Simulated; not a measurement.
Consider the following.

LaWN3:
```yaml
crystal:
  lattice:
    - [0.00000, 3.90929, -4.09453]
    - [0.00000, 3.90929, 4.09453]
    - [3.96881, 0.00000, 0.00000]
  atoms:
    - { symbol: La, position: [0.38924, 0.61076, 0.50000] }
    - { symbol: La, position: [0.90516, 0.09484, 0.50000] }
    - { symbol: W, position: [0.89827, 0.59048, 0.00000] }
    - { symbol: W, position: [0.40952, 0.10173, 0.00000] }
    - { symbol: N, position: [0.72535, 0.27465, 0.00000] }
    - { symbol: N, position: [0.15141, 0.84859, 0.00000] }
    - { symbol: N, position: [0.21932, 0.35550, 0.00000] }
    - { symbol: N, position: [0.64450, 0.78068, 0.00000] }
    - { symbol: N, position: [0.93314, 0.55934, 0.50000] }
    - { symbol: N, position: [0.44066, 0.06686, 0.50000] }
```

This is the PBEsol-relaxed structure.

**Question.** All from plane-wave PAW PBEsol, unless another level is named. Estimate the electronic character.

**Answer.** metallic (no gap).

**Question.** Next, the formation energy from the elements (no fitted shifts)?

**Answer.** -1.12 eV/atom.

**Question.** Predict the density of states at the Fermi level.

**Answer.** 0.10 states/eV per atom (mean over ±0.08 eV).

**Question.** Predict the gap with spin–orbit coupling.

**Answer.** none (metallic).

Space group Amm2. The workflow started from a Materials Project entry (that database holds measured and hypothetical structures alike); the Crystallography Open Database copy checked does not list it. Whether it is the stable phase at ambient conditions was not checked. The PBEsol relaxation kept the symmetry of its start. At this level the phase is dynamically unstable (imaginary phonons). The run is not spin-polarised. The references are the lowest solids computed at this level, not always the standard phases (solids in place of the gases). Spin–orbit coupling is left out wherever it is not named.

Potentials: the later of the program's two PAW sets.
